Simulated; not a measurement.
SiC (zinc blende, space group No. 216) under volume change, HSE06 in a plane-wave PAW code, scaled uniformly.

| V (Å³/atom) | E − E(relaxed) (meV/atom) | P (GPa) | gap on the k-mesh (eV) |
|---|---|---|---|
| 9.358 | 70.3 | 26.25 | 2.16 |
| 9.667 | [?] | [?] | [?] |
| 9.975 | 7.1 | 7.52 | 2.21 |
| 10.284 | 0.0 | 0.00 | 2.22 |
| 10.592 | 6.4 | -6.51 | 2.24 |
| 10.901 | 24.5 | -12.14 | 2.26 |
| 11.209 | [?] | [?] | [?] |

Some entries are withheld; supply them.


- 9.667, E − E(relaxed) (meV/atom): 29.7
- 9.667, P (GPa): 16.21
- 9.667, gap on the k-mesh (eV): 2.18
- 11.209, E − E(relaxed) (meV/atom): 52.7
- 11.209, P (GPa): -17.00
- 11.209, gap on the k-mesh (eV): 2.27

What does a third-order Birch–Murnaghan fit give for V₀, B₀ and B′?

V₀ = 10.28 Å³/atom, B₀ = 233 GPa, B′ = 3.8.

How does the gap respond to pressure near equilibrium?

dE_g/d ln V ≈ 0.6 eV, so dE_g/dP = −(dE_g/d ln V)/B₀ ≈ -2.6 meV/GPa (for the gap sampled on this mesh).

Space group F-43m (zinc blende). The cell was relaxed with HSE06 under the symmetry of its start.

Potentials: the earlier of the program's two PAW sets. The files were generated under PBE; for other functionals the program regenerates the frozen cores, and for LDA and PBEsol the local potential too.
